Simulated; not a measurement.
RbAu (CsCl type, space group No. 221), plane-wave PAW r²SCAN: ε∞ = 5.40, cell volume 68.73 Å³. Infrared-active transverse modes:

```json
[
 {"ω_TO (cm⁻¹)": "71.9", "oscillator strength S_xx (e²/amu)": "0.02205"}
]
```

Question: Compute the static dielectric constant.

Answer: Each mode adds (4.921e7/V) S/ω²: 3.06. So ε0 = 8.46.

Question: What LO frequency does the Lyddane–Sachs–Teller relation give?

Answer: ω_LO = ω_TO √(ε0/ε∞) = 90 cm⁻¹.

Space group Pm-3m (CsCl type). The first step of the workflow began from a Materials Project structure, measured or hypothetical; the Crystallography Open Database files this formula in space group No. 221, but the cells were not matched. Whether it is the stable phase at ambient conditions was not checked. Symmetry was held in the r²SCAN relaxation; phonons on a q-mesh show no instability. Spin–orbit coupling is left out wherever it is not named.

Potentials: the later of the program's two PAW sets.
